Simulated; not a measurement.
The cell whose phonons are given is a generated cell of GaPt: the first start was made by placing the elements on the sites of a structure type, and the end was not matched to a known phase here, so it may be hypothetical.

Phonons of a relaxed structure of GaPt by density-functional perturbation theory (low response-accuracy setting, no LO–TO term) at Γ and zone-boundary points with q components 0 or ½ of the primitive reciprocal vectors. Method: PBEsol (plane waves to 420 eV, PAW, scalar-relativistic). Γ-centred k-mesh 14×14×10, Fermi–Dirac smearing 0.05 eV. The values are rounded to 5 cm⁻¹; in metals and narrow-gap cells they move by 10 % and more with mesh and smearing.

```
GaPt
1.0
    3.41111     0.00000     0.00000
    0.00000     3.41111     0.00000
    0.00000     0.00000     5.24527
Ga Pt
2 2
Direct
  0.50000   0.00000   0.65860
  0.00000   0.50000   0.34140
  0.50000   0.00000   0.17015
  0.00000   0.50000   0.82985
```

Space group P4/nmm (No. 129).

**Question.** Are there soft modes? Where, and how strong?

**Answer.** It is dynamically unstable: imaginary modes at M (½, ½, 0) (55i cm⁻¹).

**Question.** Give the phonon wavenumbers.

**Answer.** 
```json
[
 {"q": "Γ", "wavenumbers (cm⁻¹; i marks imaginary)": "0 (×3), 65 (×2), 120, 155 (×2), 175 (×2), 200, 210"},
 {"q": "X (½, 0, 0)", "wavenumbers (cm⁻¹; i marks imaginary)": "70 (×2), 75 (×2), 90 (×2), 155 (×2), 170 (×2), 220 (×2)"},
 {"q": "M (½, ½, 0)", "wavenumbers (cm⁻¹; i marks imaginary)": "55i (×2), 30 (×2), 90 (×2), 165 (×2), 195 (×2), 205 (×2)"},
 {"q": "Z (0, 0, ½)", "wavenumbers (cm⁻¹; i marks imaginary)": "45 (×2), 60 (×2), 110, 115, 155 (×2), 170 (×2), 190, 205"}
]
```

**Question.** The atoms are displaced along the most unstable mode at M (½, ½, 0) (one member of a degenerate set) (largest move 0.15 Å) and cell and atoms are relaxed. What results?

**Answer.** The pattern moves Ga by 0.98, Pt by 1.00 (largest amplitude of each element, relative to the largest of all) and lowers the symmetry to P-42₁m (No. 113) in a cell of 8 atoms. On relaxation it does not go back: it reaches P-42₁m (No. 113), 0.02 eV/atom below the parent; volume -0.7 %.

GaPt is modelled in the tetragonal space group P-42₁m (No. 113), Pearson symbol tP8. Conventional cell: a = b = 4.816 Å, c = 5.227 Å, α = β = γ = 90.00°. Ga on 4e sees 6 Pt at 2.567–2.660 Å. Pt on 4e is surrounded by 6 Ga at 2.567–2.660 Å and 5 Pt at 2.963–3.006 Å. (Neighbours: up to the widest gap in distance over summed covalent radii, below 1.35, at either atom.)

No spin polarisation in the result.
